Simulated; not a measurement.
Here is the system:

TaTe:
```xyz
2
Lattice="0.0000 2.8112 2.8112 2.8112 0.0000 2.8112 2.8112 2.8112 0.0000" Properties=species:S:1:pos:R:3 pbc="T T T"
Ta     0.0000     0.0000     0.0000
Te     2.8112     2.8112     2.8112
```

This is the PBEsol-relaxed structure.

Task: All from PBEsol in a plane-wave PAW code, unless another level is named. Give the electronic character.

Result: metallic (no gap).

Task: And the density of states at the Fermi level?

Result: 1.7 states/eV per atom (mean over ±0.08 eV).

Task: Give the formation energy from the elements (no fitted shifts).

Result: 760 meV/atom.

Space group Fm-3m (rock salt). The start of the workflow was typed in or built on a structure type; neither database checked (COD, Materials Project) lists it. Its standing as an ambient phase is unchecked. Symmetry was held in the PBEsol relaxation. At this level the phase is mechanically unstable. No spin polarisation was allowed. Its formation energy is positive at this level, so this hypothetical cell is also unstable against decomposition into the elements. With an odd number of electrons in the cell and no spin polarisation, the count alone makes it a metal. The references are the lowest solids computed at this level, not always the standard phases. Spin–orbit coupling is left out wherever it is not named.

Potentials: the earlier of the program's two PAW sets. The files were generated under PBE; for other functionals the program regenerates the frozen cores, and for LDA and PBEsol the local potential too.
